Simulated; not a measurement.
Cs2Se:
```
Cs2Se
1.0
    0.00000     4.06270     4.06270
    4.06270     0.00000     4.06270
    4.06270     4.06270     0.00000
Cs Se
2 1
Direct
  0.75000   0.75000   0.75000
  0.25000   0.25000   0.25000
  0.00000   0.00000   0.00000
```

x, y and z are the axes in which the lattice vectors are written.

Question: Give the high-frequency dielectric tensor and the Born effective charge tensors of the independent atoms from DFPT, the unnamed program at the LDA level (PAW).

Answer: 
ε∞:
```
3.88  0.00  0.00
0.00  3.88  0.00
0.00  0.00  3.88
```
Z* of atom 1 (Cs), rows: field, columns: displacement, in e:
```
1.04  0.00  0.00
0.00  1.04  0.00
0.00  0.00  1.04
```
Z* of atom 3 (Se), rows: field, columns: displacement, in e:
```
-2.09   0.00   0.00
 0.00  -2.09   0.00
 0.00   0.00  -2.09
```

Space group Fm-3m (anti-fluorite). The first step of the workflow began from a Materials Project structure, measured or hypothetical; the Crystallography Open Database copy checked does not list it. Its standing as an ambient phase is unchecked. The cell was relaxed with LDA under the symmetry of its start; phonons on a q-mesh show no instability. Spin–orbit coupling is left out wherever it is not named.

Potentials: the later of the program's two PAW sets.
